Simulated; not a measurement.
Below is a relaxed structure of SiGe. It was relaxed at this level from a Materials Project cell.

These are results of DFT PBE, scalar-relativistic, plane waves, PAW, not measurements. Cutoff 420 eV, Γ-centred mesh, Gaussian smearing, no spin polarisation.

```
Si Ge
1.0
     3.94297    0.00000    0.00000
    -1.97148    3.41471    0.00000
     0.00000    0.00000    6.50999
Si Ge
2 2
Direct
  0.66667 0.33333 0.87464
  0.33333 0.66667 0.37464
  0.66667 0.33333 0.50036
  0.33333 0.66667 0.00036
```

Formation energies are uncorrected and refer to the elements' standard structures at the same level.

Task: What space group does it have?

Result: P6_3mc (No. 186), the wurtzite type. Conventional cell: a = 3.943 Å, c = 6.510 Å. Si is surrounded by 4 Ge at 2.42–2.44 Å; around Ge lie 4 Si at 2.42–2.44 Å.

Task: How far does it lie from the elements in energy?

Result: +0.037 eV/atom. A positive value: parting into the elements would lower its energy.

Task: Is it a metal?

Result: No, the gap on the 12×12×6 mesh is 0.38 eV.

The last run used a 12×12×6 mesh (in the run's order of axes) for its 4-atom cell and Gaussian smearing of 0.02 eV. Kohn–Sham gaps at this level usually fall short of measured ones. Small gaps are read on the mesh alone, and bands can cross between its points. A later test with randomly moved atoms came back to the same energy, though modes that don't fit the test's cell weren't probed.

Wall times with 4 atoms in the input, where recorded: PBE single point, 3.5 s; PBE cell relaxation, 69 s. They ran on one thread of Arm Neoverse V1. Launch command: `dft run input.yaml --threads 1 --pin off --max-ram 2560MiB --backend cpu --events-out ev --progress --plain --runs-dir out`. Each time covers all that its run computed. The hosts were shared, and the program was a development build.
